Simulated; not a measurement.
Mg2BeN2:
Space group I4/mmm (No. 139); a = b = 3.112 Å, c = 10.981 Å, α = β = γ = 90.00°

```json
[
 {"atom": "Mg", "site": "4e", "symmetry": "4mm", "x": "0.0000", "y": "0.0000", "z": "0.3359"},
 {"atom": "Be", "site": "2a", "symmetry": "4/mmm", "x": "0.0000", "y": "0.0000", "z": "0.0000"},
 {"atom": "N", "site": "4e", "symmetry": "4mm", "x": "0.0000", "y": "0.0000", "z": "0.1395"}
]
```
(The calculation used a cell of 5 atoms; values per cell refer to that cell.)

Relaxed with PBEsol.

Task: Give the optical modes at the zone centre with their infrared activity from DFPT, PBEsol in a plane-wave PAW code.

Result: Transverse frequencies, without the LO–TO term; a row sums one degenerate level.

```tsv
ω (cm⁻¹)	degeneracy	IR ((D/Å)²/amu)	activity	symmetry
242	2	0.00	IR-inactive	Eg
344	2	35.32	IR	Eu
359	1	0.00	IR-inactive	A1g
364	2	0.00	IR-inactive	Eg
434	1	16.61	IR	A2u
447	2	20.09	IR	Eu
805	1	0.00	IR-inactive	A1g
1257	1	26.65	IR	A2u
```

Task: How high does the top mode go among those that the LO–TO term moves?

Result: 596 cm⁻¹ for q along x, 596 cm⁻¹ for q along y, 1333 cm⁻¹ for q along z.

The start of the workflow was typed in or built on a structure type; neither database checked (COD, Materials Project) lists it. Whether it is the stable phase at ambient conditions was not checked. The PBEsol relaxation kept the symmetry of its start; its stability against distortions is not shown here.

Potentials: the earlier of the program's two PAW sets. The files were generated under PBE; for other functionals the program regenerates the frozen cores, and for LDA and PBEsol the local potential too.
